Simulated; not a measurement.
The relaxed structure here is a generated cell of Ru: the first start was made by placing the elements on the sites of a structure type, and the end was not matched to a known phase here, so it may be hypothetical. Known forms of Ru include space group No. 194.

A relaxed structure of Ru. Space group P6/mmm (No. 191). Computed with PBE (plane waves to 420 eV, PAW, scalar-relativistic).

```cif
data_Ru3
_chemical_formula_sum 'Ru3'
_space_group_name_H-M_alt 'P6/mmm'
_space_group_IT_number 191
_space_group_name_Hall '-P 6 2'
_cell_length_a 4.26565
_cell_length_b 4.26565
_cell_length_c 2.68616
_cell_angle_alpha 90.000
_cell_angle_beta 90.000
_cell_angle_gamma 120.000
loop_
_atom_site_label
_atom_site_type_symbol
_atom_site_symmetry_multiplicity
_atom_site_Wyckoff_symbol
_atom_site_fract_x
_atom_site_fract_y
_atom_site_fract_z
_atom_site_occupancy
Ru1 Ru 1 a 0.00000 0.00000 0.00000 1
Ru2 Ru 2 d 0.33333 0.66667 0.50000 1
```

```yaml
volume_per_atom: 14.11 Å³
band_gap: no gap (metallic)
Density of states at the Fermi level: about 1.1 states/eV/atom (0.05 eV Fermi–Dirac broadening, 13×13×17 k-mesh)
shortest_distances: Ru–Ru 2.46 Å
k-mesh: 13×13×17
```

The calculation was run without spin polarisation, so magnetic order was not tested.

The run could not lose the symmetry of its start: the end is stationary, and may be a saddle point rather than a minimum.

All atoms sit on sites fixed by symmetry, so only the cell could relax.
